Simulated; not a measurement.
Cu₃Se₂ (space group P-42_1m)

```
Cu3Se2
1.0
    6.14452     0.00000     0.00000
    0.00000     6.14452     0.00000
    0.00000     0.00000     4.29246
Cu Se
6 4
Direct
  0.50000   0.50000   0.00000
  0.00000   0.00000   0.00000
  0.14562   0.64562   0.76663
  0.64562   0.85438   0.23337
  0.85438   0.35438   0.76663
  0.35438   0.14562   0.23337
  0.26641   0.76641   0.27208
  0.76641   0.73359   0.72792
  0.73359   0.23359   0.27208
  0.23359   0.26641   0.72792
```

The slice is a (-1 1 0) plane (indices of the conventional cell) through the point (0.854, 0.354, 0.767) (fractional), spanned by u = [001] and v = [110] in vectors of this cell: u (4.29 Å) and v (8.69 Å, at 90° to u). It covers one period; positions are fractions (u, v).

All values below come from LDA (plane waves to 420 eV, PAW, scalar-relativistic). k mesh 8×8×11. Inside the PAW spheres the values are not all-electron values, and peaks at nuclei hang on which shells count as valence. Cu3Se2 is run without spin polarisation. Cu3Se2 was relaxed with its symmetry unable to fall.

Q: Sketch the electron localisation function (ELF) on this plane as a map.

A: 
| v \ u | 0.00 | 0.17 | 0.33 | 0.50 | 0.67 | 0.83 |
|---|---|---|---|---|---|---|
| 0.88 | 0.16 | 0.27 | 0.73 | x | 0.79 | 0.35 |
| 0.75 | 0.02 | 0.08 | 0.45 | 0.66 | 0.51 | 0.08 |
| 0.62 | 0.01 | 0.09 | 0.21 | 0.21 | 0.18 | 0.04 |
| 0.50 | 0.05 | 0.15 | 0.62 | 0.77 | 0.70 | 0.21 |
| 0.38 | 0.22 | 0.17 | 0.78 | x | 0.83 | 0.18 |
| 0.25 | x | 0.20 | 0.26 | 0.47 | 0.27 | 0.19 |
| 0.12 | 0.17 | 0.19 | 0.07 | 0.02 | 0.06 | 0.18 |
| 0.00 | x | 0.20 | 0.52 | 0.73 | 0.57 | 0.20 |

Values: electron localisation function (ELF). Points within 0.5 Å of a nucleus are blanked (x), as the pseudised field means little there.
